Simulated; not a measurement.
An input:

Input:
```yaml
crystal:
  lattice:
    - [3.4012377078, 0.0, 0.0]
    - [0.0, 3.4012377078, 0.0]
    - [0.0, 0.0, 7.2903479482]
  atoms:
    - { symbol: Zr, position: [0.0, 0.5, 0.6862160749] }
    - { symbol: Zr, position: [0.5, 0.0, 0.3137839251] }
    - { symbol: Ge, position: [0.0, 0.0, 0.0] }
    - { symbol: Ge, position: [0.5, 0.5, 0.0] }
    - { symbol: O, position: [0.5, 0.0, 0.6071969712] }
    - { symbol: O, position: [0.0, 0.5, 0.3928030288] }
kpoints:
  mp_grid: { grid: [12, 12, 6] }
hamiltonian:
  xc: r2scan
  pseudopotentials: { paw: { folder: ./paw }, kind: paw }
scf:
  occupations: { method: gaussian, width: 0.05 }
relax:
  f_tol: 0.002
  max_steps: 60
  cell: { stress_tol: 0.015 }
output: { eigenvalues: true }
```

Q: How many symmetry operations and irreducible k-points will the run report?

A: 16 operations, 112 of 864 k-points.

Q: With a cutoff of 500 eV, how many plane waves at Γ?

A: 2123.

It took about 4 core-minutes (a rough figure) on shared server cores.

Space group P4/nmm. The start of the workflow was typed in or built on a structure type; neither database checked (COD, Materials Project) lists it. Whether it is the stable phase at ambient conditions was not checked. The r²SCAN relaxation kept the symmetry of its start; its stability against distortions is not shown here. No spin polarisation was allowed.

Potentials: the earlier of the program's two PAW sets. The files were generated under PBE; for other functionals the program regenerates the frozen cores, and for LDA and PBEsol the local potential too.

The program is a plane-wave DFT code.
